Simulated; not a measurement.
SnSe in space group Cmcm (No. 63; Sn on 4c, Se on 4c) at seven volumes, plane-wave PAW r²SCAN+D4, shape and atoms relaxed at each. One row is withheld.

| V (Å³/atom) | P (GPa) |
|---|---|
| 30.878 | 2.60 |
| 31.896 | 1.37 |
| 32.914 | 0.57 |
| 33.932 | 0.00 |
| 34.950 | -0.39 |
| 35.967 | ? |
| 36.985 | -0.75 |

Task: Fit the shown pressures and predict the withheld one.

Result: P = (3/2)B₀(x^(7/2) − x^(5/2))[1 + (3/4)(B′ − 4)(x − 1)] with x = (V₀/V)^(2/3). Least squares on the six rows gives V₀ = 33.897 Å³/atom, B₀ = 16.1 GPa, B′ = 12.81. At V = 35.967, x = 0.9613 and P = -0.63 GPa. The run itself gave -0.61 GPa.

This is a known high-temperature phase of the composition, computed here at zero pressure and temperature. Symmetry was held in the r²SCAN+D4 relaxation. At this level the phase is dynamically unstable (imaginary phonons). Scalar-relativistic: spin–orbit coupling is off unless named, which matters more the heavier the elements.

Potentials: the later of the program's two PAW sets.
